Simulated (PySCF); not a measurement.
## What different calculations give for C4H5FO (SMILES O=C1CC[C@@H]1F)

**Molecular properties.** Dipole moment: 3.77 D (CAM-B3LYP/def2-TZVP, PySCF) [1]. Dipole moment: 3.44 D (PBE/def2-TZVP, PySCF) [1]. Highest occupied level: -8.91 eV (CAM-B3LYP/def2-TZVP, PySCF) [1]. Highest occupied level: -5.92 eV (PBE/def2-TZVP, PySCF) [1]. Mean static polarisability: 47.1 bohr³ (CAM-B3LYP/def2-TZVP, PySCF) [1]. Mean static polarisability: 49.3 bohr³ (PBE/def2-TZVP, PySCF) [1]. Orbital gap: 8.92 eV (CAM-B3LYP/def2-TZVP, PySCF) [1]. Orbital gap: 3.62 eV (PBE/def2-TZVP, PySCF) [1].

[1] gas phase, geometry ωB97X-D3(BJ)/def2-SVP.

Read each number with its level of theory.
